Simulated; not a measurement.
**How far is this Nb3B2 from the hull?**

Computed with an electronic-structure code, DFT PBE, scalar-relativistic, plane waves, PAW. Settings: cutoff 420 eV, Γ-centred meshes spaced at most about 0.3 Å⁻¹, and about 0.25 Å⁻¹ or finer for metals (2π included), Gaussian smearing. No spin polarisation.

Formation energies are uncorrected and refer to the elements' standard structures at the same level.

All energies are static (0 K, no zero-point motion).

The competitors are the elements and 6 reference phases of this chemical system (from databases or known types: Nb2B3, Nb3B2, Nb3B4, Nb5B6, NbB, NbB2), relaxed at the same level; other known phases may be missing.

The candidate was reached from: Er3Ru2 type (P6_3/m).

```cif
data_structure
_symmetry_space_group_name_H-M 'P6_3/m'
_symmetry_Int_Tables_number 176
_cell_length_a 6.6486
_cell_length_b 6.6486
_cell_length_c 3.4145
_cell_angle_alpha 90.000
_cell_angle_beta 90.000
_cell_angle_gamma 120.000
_cell_volume 130.71
loop_
_atom_site_label
_atom_site_type_symbol
_atom_site_symmetry_multiplicity
_atom_site_Wyckoff_symbol
_atom_site_fract_x
_atom_site_fract_y
_atom_site_fract_z
_atom_site_occupancy
Nb1 Nb 6 h 0.39109 0.08573 0.25000 1
B1 B 2 b 0.00000 0.00000 0.00000 1
B2 B 2 c 0.33333 0.66667 0.25000 1
```

Question: Is it stable, and against what?

Answer: Not the lowest form: another structure of the same formula lies lower. Its formation energy is -0.318 eV/atom. The lowest competing phase at this composition is this:

```csv
phase,space group,source,share of atoms,ΔE_f (eV/atom)
Nb3B2,P4/mbm (No. 127),Materials Project,1.0000,-0.659
```

The candidate lies 0.34 eV/atom above this phase. The candidate matches no cell in the subsets of the Crystallography Open Database and the Materials Project at hand. A phase this far over the hull is unlikely to be made. It holds B–B chains (shortest 1.71 Å).
